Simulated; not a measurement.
PbS (rock salt, Fm-3m) at seven volumes, PBE (plane waves, PAW), scaled uniformly. One row is withheld.

| V (Å³/atom) | P (GPa) | gap on the k-mesh (eV) |
|---|---|---|
| 24.676 | 6.11 | 0.13 |
| 25.490 | ? | ? |
| 26.303 | 1.72 | 0.39 |
| 27.117 | 0.00 | 0.49 |
| 27.930 | -1.46 | 0.58 |
| 28.744 | -2.71 | 0.67 |
| 29.557 | -3.77 | 0.74 |

Q: Fit the shown pressures and predict the withheld one.

A: P = (3/2)B₀(x^(7/2) − x^(5/2))[1 + (3/4)(B′ − 4)(x − 1)] with x = (V₀/V)^(2/3). Least squares on the six rows gives V₀ = 27.118 Å³/atom, B₀ = 52.7 GPa, B′ = 4.34. At V = 25.490, x = 1.0421 and P = 3.73 GPa. The run itself gave 3.74 GPa.

Q: Do the same for the gap.

A: A parabola in y = ln(V/V₀) gives E_g = 0.49 + (3.3)y + (-5)y² eV; at y = -0.0619 that is 0.27 eV. The run gave 0.27 eV.

The PBE relaxation kept the symmetry of its start; of distortions, only those at the zone centre were tested. Spin–orbit coupling is left out wherever it is not named.

Potentials: the later of the program's two PAW sets.
